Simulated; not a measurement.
Values for one crystal, relaxed and computed with r²SCAN (plane waves, PAW); other levels are named.

```yaml
volume_per_atom: 28.17 Å³
electronic_character: metallic (no gap)
Formation energy from the elements (no fitted shifts): -0.65 eV/atom
Density of states at the Fermi level: 0.14 states/eV per atom (mean over ±0.08 eV)
```

Question: Which compound is it?
A) ZrZn2, cubic Laves (MgCu2 type)
B) EuZn2Ga2, I4/mmm (Eu on 2a, Zn on 4e, Ga on 4d)
C) EuIn2, P6_3/mmc (Eu on 2b, In on 4f)
D) FePt, L1₀ or tetragonal B2

Answer: C, EuIn2, P6_3/mmc (Eu on 2b, In on 4f)

The first step of the workflow began from a Materials Project structure, measured or hypothetical; the Crystallography Open Database files this formula in space group No. 194, but the cells were not matched. Its standing as an ambient phase is unchecked. The r²SCAN relaxation kept the symmetry of its start; whether a distortion lowers the energy is not shown. Spin order of the final state: ferromagnetic, chosen from 4 collinear starts compared on coarse meshes (ties went to the first, and starts can fall back to one state), not a proven ground state. The 4f shell is in the valence, and the state reached may lie above the lowest one. Other orbital occupations within this spin state were not tried. No Hubbard U is applied. The references are the lowest solids computed at this level, not always the standard phases. Scalar-relativistic: spin–orbit coupling is off unless named, which matters more the heavier the elements.

Potentials: the later of the program's two PAW sets.
